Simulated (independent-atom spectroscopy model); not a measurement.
Calculated for a thin film: kinematic factor at the mean atomic weight, Rutherford cross section in the laboratory frame with L'Ecuyer screening, area = atoms × cross section. Energy loss, isotope splitting and nuclear resonances are left out, resolution is ideal, and atoms about as light as the ion give no peak. Conditions: 2.3 MeV ⁴He ions, scattering angle 170°.

Task: Which composition gives this spectrum?

| energy (keV) | relative intensity |
| --- | --- |
| 1848 | 33.8 |
| 2098 | 80.7 |
| 2120 | 100.0 |

In this model the signal per atom, relative to the largest, is 0.169 for the peak at 1848, 0.807 for the peak at 2098, 1.00 for the peak at 2120.

A. Yb₂Ge₆Pt
B. YbGePt
C. YbGe₂Pt
D. Yb₂Ge₄Pt

Result: C. Assignments: 1848 Ge, 2098 Yb, 2120 Pt. Intensity over signal per atom gives Ge 33.8/0.169 ≈ 200, Yb 80.7/0.807 ≈ 100, Pt 100.0/1.00 ≈ 100, in the ratio 2 : 1 : 1.
